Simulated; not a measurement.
Na started on a Sr site and an O vacancy, 4.77 Å apart on the ideal sites in cubic perovskite SrTiO3, 39 atoms, charge +1

All numbers come from an electronic-structure code (PAW, plane waves, no spin–orbit coupling) at the single k point (¼, ¼, ¼) without its symmetry partners. The atoms were relaxed with PBEsol in a fixed cell; other functionals are single points on those atoms unless said otherwise. The valence top and gap of the host come from its small cell on a dense mesh, with the band extrema sought between the mesh points, lined up by the mean potential, PBEsol gap 1.85 eV, HSE06 gap 3.37 eV. The charge correction uses an assumed dielectric constant of 300.

Relaxed structure:

```
Sr Na Ti O
1.0
     7.78282    0.00000    0.00000
     0.00000    7.78282    0.00000
     0.00000    0.00000    7.78282
Sr Na Ti O
7 1 8 23
Direct
  0.98875 0.98850 0.99611
  0.98898 0.98906 0.49738
  0.98723 0.50497 0.99811
  0.98230 0.50167 0.49756
  0.50489 0.98709 0.99826
  0.50204 0.98206 0.49758
  0.50658 0.50682 0.99939
  0.51182 0.51113 0.49314
  0.25060 0.25012 0.26882
  0.25004 0.24957 0.73224
  0.24581 0.74267 0.24126
  0.24630 0.73963 0.74700
  0.74263 0.24569 0.24116
  0.73967 0.24617 0.74697
  0.74319 0.74306 0.24941
  0.74293 0.74279 0.74531
  0.26541 0.26251 0.50085
  0.25306 0.76197 0.00229
  0.24900 0.74724 0.50310
  0.76386 0.25183 0.00227
  0.74581 0.24969 0.50305
  0.75109 0.75158 0.00248
  0.75572 0.75462 0.50188
  0.00923 0.25143 0.24538
  0.01101 0.25416 0.76034
  0.00242 0.75122 0.25276
  0.00289 0.75161 0.75281
  0.49420 0.24954 0.21605
  0.49635 0.25080 0.78485
  0.50084 0.75265 0.25273
  0.50153 0.75490 0.75236
  0.25276 0.00887 0.24351
  0.25370 0.01089 0.76263
  0.24884 0.49380 0.21750
  0.25135 0.49610 0.78362
  0.75043 0.00218 0.25364
  0.75223 0.00271 0.75191
  0.75391 0.50058 0.25179
  0.75450 0.50139 0.75321
```

Chemical potentials μ are those of reference phases of the elements at zero temperature by the same functional (the usual solids, diamond for C, grey Sn, and the molecules H2, N2, O2, F2, Cl2, Br2 and S8).

| functional | E(defect) − E(host) − Σ nμ + q·E_VBM (eV) | monopole (eV) | alignment (eV) | formation energy at E_F = VBM (eV) | moment (μB) | wall time, shared host |
| --- | --- | --- | --- | --- | --- | --- |
| PBEsol | 5.99 | 0.01 | -0.43 | 5.57 | 0 (no spin) | 40 s on NVIDIA H100 (relaxation) |
| HSE06 | 5.04 | 0.01 | -0.42 | 4.63 | 0 (no spin) | 13 s on NVIDIA H100 |

How does the monopole term follow by hand for this cubic cell?

q²·α·e²/(4πε₀)/(2εL) with the Madelung constant α = 2.837 and e²/4πε₀ = 14.40 eV·Å: 1 × 2.837 × 14.40 / (2 × 300 × 7.783) = 0.01 eV.

All elements are taken at their own reference at once; growth conditions shift these energies, within the limits that competing phases set.

The ideal cubic host may itself distort, and that gain is in these energies.

One k point and a cell of this size can leave errors of several tenths of an eV in such numbers.
